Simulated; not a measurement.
Ge (diamond), relaxed with LDA (plane waves, PAW): a = b = c = 5.621 Å, α = β = γ = 90.00°.

```
Item                  Result
--------------------  ------
gap (eV)                none
B₀ by P(V) fit (GPa)    71.7
K_Hill (GPa)            71.7
G_Hill (GPa)            50.2
Θ_D (K)                  356
```

Task: The same phase is relaxed and computed with r²SCAN+D4 in the same code. What are the cell and these values now?

Result: a = b = c = 5.6544 Å, α = β = γ = 90.00°.

- gap (eV) = 0.46
- B₀ by P(V) fit (GPa) = 72.8
- K_Hill (GPa) = 73.8
- G_Hill (GPa) = 56.4
- Θ_D (K) = 378

All cells were relaxed under the symmetry of their starts (and spin orders); stability against distortions was not tested throughout. Scalar-relativistic: spin–orbit coupling is off unless named, which matters more the heavier the elements.

Potentials: the earlier of the program's two PAW sets. The files were generated under PBE; for other functionals the program regenerates the frozen cores, and for LDA and PBEsol the local potential too.

The program is a plane-wave DFT code.
